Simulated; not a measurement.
N:
```cif
data_N4
_chemical_formula_sum 'N4'
_space_group_name_H-M_alt 'P42/mnm'
_space_group_IT_number 136
_space_group_name_Hall '-P 4n 2n'
_cell_length_a 4.49163
_cell_length_b 4.49163
_cell_length_c 5.77269
_cell_angle_alpha 90.000
_cell_angle_beta 90.000
_cell_angle_gamma 90.000
loop_
_atom_site_label
_atom_site_type_symbol
_atom_site_symmetry_multiplicity
_atom_site_Wyckoff_symbol
_atom_site_fract_x
_atom_site_fract_y
_atom_site_fract_z
_atom_site_occupancy
N1 N 4 f 0.08657 0.08657 0.00000 1
```

Relaxed with PBEsol.

### Question
Which orbitals make up the states near the band edges in DFT-PBEsol with PAW potentials?

### Answer
Top 1 eV of the valence band: N 2p 64 %, N 2s 32 %. Bottom 1 eV of the conduction band: N 2p 97 %. Projections are on Löwdin-orthogonalised atomic valence shells; empty p or d shells of many metals are not among them.

### Question
Tabulate the density of states.

### Answer
States/eV per cell of 4 atoms, in 0.25 eV bins, energy from the valence-band maximum.

```
E (eV)  total   N 2p  N 2s
------  -----  -----  ----
-3.60    0.00   0.00  0.00
-3.35   16.00   6.78  9.21
-3.10    0.00   0.00  0.00
-2.85    0.00   0.00  0.00
-2.60    0.00   0.00  0.00
-2.35    0.00   0.00  0.00
-2.10    0.00   0.00  0.00
-1.85    0.00   0.00  0.00
-1.60   25.82  25.26  0.06
-1.35    6.18   6.09  0.00
-1.10    0.00   0.00  0.00
-0.85    0.00   0.00  0.00
-0.60    0.09   0.06  0.03
-0.35    2.59   1.67  0.81
-0.10   13.33   8.59  4.26
0.15     0.00   0.00  0.00
0.40     0.00   0.00  0.00
0.65     0.00   0.00  0.00
0.90     0.00   0.00  0.00
1.15     0.00   0.00  0.00
1.40     0.00   0.00  0.00
1.65     0.00   0.00  0.00
1.90     0.00   0.00  0.00
2.15     0.00   0.00  0.00
2.40     0.00   0.00  0.00
2.65     0.00   0.00  0.00
2.90     0.00   0.00  0.00
3.15     0.00   0.00  0.00
3.40     0.00   0.00  0.00
3.65     0.00   0.00  0.00
3.90     0.00   0.00  0.00
4.15     0.00   0.00  0.00
4.40     0.00   0.00  0.00
4.65     0.00   0.00  0.00
4.90     0.00   0.00  0.00
5.15     0.00   0.00  0.00
5.40     0.00   0.00  0.00
5.65     0.00   0.00  0.00
5.90     0.00   0.00  0.00
6.15     0.00   0.00  0.00
6.40     0.00   0.00  0.00
6.65     0.00   0.00  0.00
6.90     0.00   0.00  0.00
7.15     0.00   0.00  0.00
7.40     0.15   0.14  0.00
7.65     1.61   1.54  0.00
7.90    10.96  10.50  0.01
8.15    12.66  12.33  0.00
8.40     6.14   6.04  0.00
8.65     0.48   0.48  0.00
8.90     0.00   0.00  0.00
9.15     0.00   0.00  0.00
9.40     0.00   0.00  0.00
9.65     0.00   0.00  0.00
9.90     0.00   0.00  0.00
10.15    0.00   0.00  0.00
10.40    0.28   0.01  0.00
10.65    0.93   0.06  0.02
10.90    1.30   0.09  0.03
11.15    1.72   0.14  0.06
11.40    1.80   0.16  0.06
11.65    1.85   0.14  0.06
11.90    2.77   0.21  0.09
```

Space group P4_2/mnm. The first step of the workflow began from a Materials Project structure, measured or hypothetical; the Crystallography Open Database copy checked does not list it. It is not the usual solid phase (space group No. 205). The cell was relaxed with PBEsol under the symmetry of its start; whether a distortion lowers the energy is not shown. The substance is a gas or liquid at ambient conditions. A crystal of weakly bound molecules computed without a dispersion correction: the cell and the soft elastic constants depend strongly on that.

Potentials: the later of the program's two PAW sets.
